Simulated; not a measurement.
# Computed properties of TaCo

TaCo:
```
CELL_PARAMETERS angstrom
      0.00000     3.03431     3.03431
      3.03431     0.00000     3.03431
      3.03431     3.03431     0.00000
ATOMIC_POSITIONS crystal
  Ta 0.25000 0.25000 0.25000
  Co 0.00000 0.00000 0.00000
  Ta 0.75000 0.75000 0.75000
  Co 0.50000 0.50000 0.50000
```
The run is spin-polarised; directions of the spins, atom by atom: 0 ↑ 0 ↓.

Space group Pm-3m (No. 221), CsCl type; conventional cell a = b = c = 3.034 Å, α = β = γ = 90.00°.

Method: plane-wave PAW PBEsol. Structure relaxed to zero pressure with the same functional. Other levels are named where they apply.

Cell and energy:

```json
{
  "volume_per_atom": "13.97 Å³",
  "density": "14.26 g/cm³",
  "Formation energy from the elements (no fitted shifts)": "-0.11 eV/atom"
}
```

Electronic structure:

```json
{
  "electronic_character": "metallic (no gap)",
  "Density of states at the Fermi level": "1.1 states/eV per atom (mean over ±0.08 eV)"
}
```

Magnetism:

```json
{
  "magnetic_order": "antiferromagnetic",
  "net_moment": "0.00 μB per atom"
}
```

Mechanics:

```json
{
  "Bulk modulus (Birch–Murnaghan fit)": "2240 kbar",
  "Pressure derivative B′": "3.9",
  "mechanical_stability": "unstable (C has a negative eigenvalue)"
}
```

The workflow started from a Materials Project entry (that database holds measured and hypothetical structures alike); the Crystallography Open Database copy checked does not list it. Whether it is the stable phase at ambient conditions was not checked. The cell was relaxed with PBEsol under the symmetry of its start, as lowered by the spin order. Magnetic state: antiferromagnetic, chosen from 4 collinear starts compared on coarse meshes (ties went to the first, and starts can fall back to one state), not a proven ground state. Point labels and valley counts follow the cell and symmetry of the run, lower than the named group. On the denser mesh and wider smearing of the elastic run this cell carries a stress of 0.4 GPa. The references are the lowest solids computed at this level, not always the standard phases. Spin–orbit coupling is left out wherever it is not named.

Potentials: the later of the program's two PAW sets.
